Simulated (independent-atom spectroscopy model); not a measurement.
X-ray reflectivity of Nb₂O₅ / GaAs

Simulated: specular X-ray reflectivity by Parratt recursion with Névot-Croce roughness and Henke factors; no beam divergence or background; θ is the grazing angle of incidence, not 2θ. Photon energy 8047.8 eV; layers from the top.

```csv
layer,density (g/cm³),thickness (nm),roughness of its top (nm)
Nb₂O₅,4.55,1.6,0.53
GaAs,5.32,substrate,0.32
```

```
θ (°)  log₁₀ R
  0.1    -0.01
 0.15    -0.02
  0.2    -0.03
 0.25    -0.04
  0.3    -0.11
 0.35    -0.91
  0.4    -1.35
 0.45    -1.67
  0.5    -1.93
 0.55    -2.16
  0.6    -2.36
 0.65    -2.55
  0.7    -2.72
 0.75    -2.88
  0.8    -3.03
 0.85    -3.18
  0.9    -3.31
 0.95    -3.45
    1    -3.58
 1.05    -3.70
  1.1    -3.82
 1.15    -3.94
  1.2    -4.05
 1.25    -4.16
  1.3    -4.27
 1.35    -4.37
  1.4    -4.47
 1.45    -4.57
  1.5    -4.66
 1.55    -4.75
  1.6    -4.84
 1.65    -4.93
  1.7    -5.01
 1.75    -5.09
  1.8    -5.17
 1.85    -5.25
  1.9    -5.33
 1.95    -5.41
    2    -5.48
 2.05    -5.56
  2.1    -5.63
 2.15    -5.70
  2.2    -5.78
 2.25    -5.85
  2.3    -5.93
 2.35    -6.01
  2.4    -6.08
 2.45    -6.16
  2.5    -6.24
 2.55    -6.32
  2.6    -6.41
 2.65    -6.49
  2.7    -6.58
 2.75    -6.67
  2.8    -6.76
 2.85    -6.85
  2.9    -6.95
 2.95    -7.05
    3    -7.15
 3.05    -7.26
```

The reflectivity stays below one half from 0.35° on. Away from its ends the grid shows no minima deeper than 0.02 in log₁₀ R, and log₁₀ R is -7.3 at 3.05°.
